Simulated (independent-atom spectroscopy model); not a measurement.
Model calculation of the angle-resolved photoelectron peak ratio of a uniform film on a substrate, with effective attenuation lengths from TPP-2M inelastic mean free paths (nominal band gaps) corrected for elastic scattering by the single-scattering albedo, Dirac-Hartree-Slater cross sections, magic-angle geometry in the dipole approximation. Angles are from the surface normal. Film MoS₂ (4.47 g/cm³) on SiO₂ (2.2 g/cm³), photon energy 1486.7 eV, peaks Mo 3p3/2 (film) and O 1s (substrate).

Attenuation lengths: 1.86 nm for the film peak in the film, 1.66 nm for the substrate peak in the film and 2.59 nm in the substrate.

Q: The model is R = R∞·[1 − exp(−d/(L_f cos θ))]/exp(−d/(L_s cos θ)), with L_f and L_s the lengths of the film and substrate peaks in the film, and R∞ = 0.5629 the ratio of the two bulk signals. How thick is the film?

```
emission angle (°)  film/substrate ratio
                 0                 0.488
                10                 0.498
                20                 0.533
                30                 0.599
                40                 0.720
                45                 0.815
                50                 0.950
                55                  1.15
```

A: d = 1.1 nm. At normal emission 1 − exp(−d/L_f) = 0.447 and exp(−d/L_s) = 0.515, which gives R ≈ 0.488.
